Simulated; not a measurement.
Input:

Input:
```yaml
crystal:
  lattice:
    - [2.9814339503, 0.0, 0.0]
    - [0.0, 2.9814339503, 0.0]
    - [0.0, 0.0, 3.8296137839]
  atoms:
    - { symbol: Cd, position: [0.0, 0.0, 0.0] }
    - { symbol: Pt, position: [0.5, 0.5, 0.5] }
kpoints:
  mp_grid: { grid: [14, 14, 11] }
  band_path:
    path:
      - [[0.0, 0.0, 0.0], [0.0, 0.5, 0.0], [0.5, 0.5, 0.0], [0.0, 0.0, 0.0], [0.0, 0.0, 0.5], [0.0, 0.5, 0.5], [0.5, 0.5, 0.5], [0.0, 0.0, 0.5]]  # Γ-X-M-Γ-Z-R-A-Z
      - [[0.0, 0.5, 0.0], [0.0, 0.5, 0.5]]  # X-R
      - [[0.5, 0.5, 0.0], [0.5, 0.5, 0.5]]  # M-A
    npoints: 12
hamiltonian:
  xc: r2scan
  pseudopotentials: { kind: paw }
scf:
  n_extra_bands: 8
  convergence: { dr2_threshold: 0.0000000001 }
  occupations: { method: gaussian, width: 0.1 }
checkpoint: { write: metal.run }
output:
  forces: true
  stress: true
  eigenvalues: true
  cutoff_correction: 700 eV
  dos:
    e_range: [-15.0, 12.0]
    de: 0.05
    nscf_kmesh: { grid: [21, 21, 16] }
    projected: { site_lists: { cell: [Cd, Pt] } }
```

Output (shortened):

```
Pseudopotential: Cd, paw, valence charge 20
Pseudopotential: Pt, paw, valence charge 18
Functional definition: r2SCAN
Crystal: 2 atoms, lattice volume = 34.041 Å³
Basis set: ecut = 500 eV, 845 PW (Γ), exchange–correlation on 96×96×120 points (64 copies of the dense FFT grid, shifted against one another)
Bands: 27, of which v1, the nominal top of the filled ones, is band 19 counted from 1 (18 counted from 0)
Symmetry: 16 space group operations
Space group: P4/mmm (ITA 123), of the structure as read, at distance tolerance 3.2e-5 Å
k-points: 216 of 2156
SCF iter   1: F=—  HF=-20805.771592 eV  |F-HF|=—  |Δ(HF+E_count)|=         —  Δρ=1.16e-2  dr2=4.37e-2  dr2_τ=1.79e-2  ethr=1.77e-3  ⟨swp⟩=5.2  Hψ=23772  notcnv=0  defer=32
preconditioner: auto → Kerker (q_TF=auto, 2.779 Å⁻¹)
SCF iter   2: F=—  HF=-20805.774171 eV  |F-HF|=—  |Δ(HF+E_count)|=   2.58e-3  Δρ=5.67e-3  dr2=7.41e-3  dr2_τ=1.36e-3  ethr=1.15e-4  ⟨swp⟩=1.3  Hψ=7696  notcnv=0  defer=372
SCF iter   3: F=—  HF=-20805.774667 eV  |F-HF|=—  |Δ(HF+E_count)|=   4.97e-4  Δρ=1.84e-3  dr2=6.79e-4  dr2_τ=6.56e-5  ethr=1.95e-5  ⟨swp⟩=2.4  Hψ=6975  notcnv=0  defer=372
SCF iter   4: F=—  HF=-20805.774914 eV  |F-HF|=—  |Δ(HF+E_count)|=   2.47e-4  Δρ=3.77e-4  dr2=3.83e-5  dr2_τ=3.75e-6  ethr=1.79e-6  ⟨swp⟩=2.1  Hψ=6582  notcnv=0  defer=372
SCF iter   5: F=—  HF=-20805.774950 eV  |F-HF|=—  |Δ(HF+E_count)|=   3.54e-5  Δρ=1.45e-4  dr2=8.80e-6  dr2_τ=3.30e-7  ethr=1.01e-7  ⟨swp⟩=2.1  Hψ=7905  notcnv=0  defer=372
SCF iter   6: F=—  HF=-20805.774986 eV  |F-HF|=—  |Δ(HF+E_count)|=   3.62e-5  Δρ=4.63e-5  dr2=4.01e-7  dr2_τ=4.90e-8  ethr=2.32e-8  ⟨swp⟩=2.0  Hψ=7675  notcnv=0  defer=372
SCF iter   7: F=—  HF=-20805.774970 eV  |F-HF|=—  |Δ(HF+E_count)|=   1.58e-5  Δρ=1.35e-5  dr2=6.09e-8  dr2_τ=4.12e-9  ethr=1.06e-9  ⟨swp⟩=2.0  Hψ=7712  notcnv=0  defer=372
SCF iter   8: F=—  HF=-20805.774970 eV  |F-HF|=—  |Δ(HF+E_count)|=   3.19e-8  Δρ=3.43e-6  dr2=2.73e-9  dr2_τ=2.00e-10  ethr=1.60e-10  ⟨swp⟩=2.0  Hψ=7021  notcnv=0  defer=372
SCF iter  10: F=-20805.774970 eV  HF=-20805.774970 eV  |F-HF|=3.64e-12  |Δ(HF+E_count)|=  1.24e-10  Δρ=2.39e-7  dr2=2.00e-11  dr2_τ=1.04e-12  ethr=1.00e-12  ⟨swp⟩=8.1  Hψ=24385  notcnv=0
SCF 1 converged in 10 iterations: F = -20805.774970 eV  dr2 = 2.00e-11
NSCF: frozen V_eff on 111 k-points
NSCF: frozen V_eff on 594 k-points
SCF converged after 10 iterations
Free energy (F): -20805.774970 eV
Harris-Foulkes:  -20805.774970 eV  (|F-HF|=3.64e-12)
Internal energy: -20805.771768 eV  (E = F + TS)
E sigma→0 (E₀):  -20805.773369 eV
Entropy (-TS):   -0.003203 eV (-1.601 meV/atom)
Estimated correction to a cutoff of 700 eV: -0.004843 eV
Fermi energy:    19.263823 eV
--- Per-component energies (eV) ---
  E_band       = -522.754300
  E_kinetic    = 1145.753315
  E_local      = -4173.283500  (includes V_loc(G=0)·N_el)
  E_nonlocal   = 236.297503
  E_hartree    = 1836.265477
  E_xc         = -419.909499
  E_vxc        = -585.628176  (∫ρ·V_xc dr)
  E_paw        = -13585.238556  (= ΣΔE_a)
  E_vpaw       = -857.524706  (= ΣTr[D̂ρ^β])
  E_aug_tail   = 0.000168  (compensation charges beyond the density's cutoff)
  E_vtau       = 39.100339  (kinetic-family band-sum trace: ∫τ·v_τ [+ j·A + Jᵃ·Aᵃ] dr)
  E_ewald      = -5844.860412
  E_core_change = -0.796265  (= ΣΔE_core)
  E_smearing   = -0.003203  (= −TS)
  E_closure    =  0.000000  (closes the sum)
  Σ components = -20805.774970   (vs F -20805.774970, Δ=0.00e0)
  [band-id]    e_kinetic+e_local+e_nonlocal+2·e_hartree+e_vxc+e_vpaw+e_augmentation_tail+e_vtau = -522.754102   (vs E_band -522.754300, Δ=1.99e-4)
--- Forces (eV/Å), atoms counted from 1 ---
  atom   1  Cd     0.00000000     0.00000000     0.00000000
  atom   2  Pt     0.00000000     0.00000000     0.00000000
  max |Σ_I F_I| component: 0.0 eV/Å
--- Stress (GPa, compression-positive) ---
        0.000908       0.000000       0.000000
        0.000000       0.000908       0.000000
        0.000000       0.000000      -0.001183
  P = ⅓ Tr σ = 0.0002 GPa (0.002 kbar)
--- Band table (eV; the first three rows and the last of 216) ---
  k-point 0: bands = ["-86.1703", "-80.6501", "-46.3221", "-46.3221", "-46.2749", "-34.3276", "-34.2369", "-34.2369", "9.3673", "9.4934", "9.6852", "10.5120", "10.5120", "10.8053", "15.0942", "15.6164", "17.7504", "17.7504", "18.2431", "21.2509", "27.1463", …
  k-point 1: bands = ["-86.1703", "-80.6501", "-46.3221", "-46.3221", "-46.2750", "-34.3281", "-34.2370", "-34.2370", "9.3773", "9.5547", "9.7609", "10.5189", "10.5189", "10.8080", "15.0728", "15.5707", "17.6862", "17.6862", "18.2359", "20.6216", "27.9602", …
  k-point 2: bands = ["-86.1704", "-80.6501", "-46.3221", "-46.3221", "-46.2751", "-34.3296", "-34.2370", "-34.2370", "9.4046", "9.6589", "10.0574", "10.5376", "10.5376", "10.8153", "15.0150", "15.4130", "17.5197", "17.5197", "18.2165", "19.3478", "29.0669", …
  k-point 215: bands = ["-86.1660", "-80.6414", "-46.3558", "-46.3558", "-46.2694", "-34.3484", "-34.3484", "-34.3115", "9.6061", "9.9852", "9.9852", "10.8479", "11.2581", "14.3221", "14.8187", "14.8187", "17.5480", "19.3154", "23.5860", "24.3134", "24.3134", …
```

Cost: roughly 70 core-seconds on shared cores.

The workflow started from a Materials Project entry (that database holds measured and hypothetical structures alike); the Crystallography Open Database copy checked does not list it. With Cd and Pt taken as one species the cell has the higher symmetry I4/mmm, so it may be an ordered model of a mixed-site phase. Its standing as an ambient phase is unchecked. The r²SCAN relaxation kept the symmetry of its start; its stability against distortions is not shown here. No spin polarisation was allowed. Spin–orbit coupling is left out wherever it is not named.

Potentials: the later of the program's two PAW sets.

The program is a plane-wave DFT code.
